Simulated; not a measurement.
A plane-wave DFT run (scalar-relativistic PAW potentials unless the input names others): input and command.

```yaml
crystal:
  lattice:
    - [3.083514435, 0.0, 0.0]
    - [-1.5417572175, 2.6704018336, 0.0]
    - [0.0, 0.0, 27.2051021681]
  atoms:
    - { symbol: Ti, position: [0.3333333333, 0.6666666667, 0.3124413924] }
    - { symbol: C, position: [0.0, 0.0, 0.3543044067] }
    - { symbol: Ti, position: [0.6666666667, 0.3333333333, 0.3961674211] }
    - { symbol: Ti, position: [0.0, 0.0, 0.4886681345] }
    - { symbol: C, position: [0.6666666667, 0.3333333333, 0.5318995535] }
    - { symbol: Ti, position: [0.3333333333, 0.6666666667, 0.5719590637] }
    - { symbol: C, position: [0.3333333333, 0.6666666667, 0.6587074973] }
    - { symbol: H, position: [0.3333333333, 0.6666666667, 0.6991410893] }
basis:
  ecutwfc: 420
kpoints:
  Mp_grid: { grid: [12, 12, 1] }
hamiltonian:
  xc: pbe
scf:
  occupations: { method: gaussian, width: 0.1 }
  max_iter: 50
output:
  forces: true
  eigenvalues: true
relax:
  adjacent_minimum: "off"
  f_tol: 0.03
  max_steps: 70
  constraints: [{ sites: [0, 1, 2] }]
efield:
  axis: 3
  dipole_correction: true
  ramp_width: 0.04
```

```bash
dft run input.yaml --threads 1 --pin off --max-ram 2560MiB --backend cpu --events-out ev --progress --plain --runs-dir out
```

Problem. What is wrong with this input?

Solution. The program refuses it, because of a misspelt key (the key kpoints.mp_grid typed as Mp_grid). With the key spelt rightly it is accepted.

Abridged log:
```
Error: YAML parse error: error: line 18 column 3: unknown field `Mp_grid`, expected one of mp_grid, list, band_path, initial_grid, further_shifts
  --> <input>:18:3
   |
16 |   ecutwfc: 420
17 | kpoints:
18 |   Mp_grid: { grid: [12, 12, 1] }
   |   ^ unknown field `Mp_grid`, expected one of mp_grid, list, band_path, initial_grid, further_shifts
19 | hamiltonian:
20 |   xc: pbe
   |
```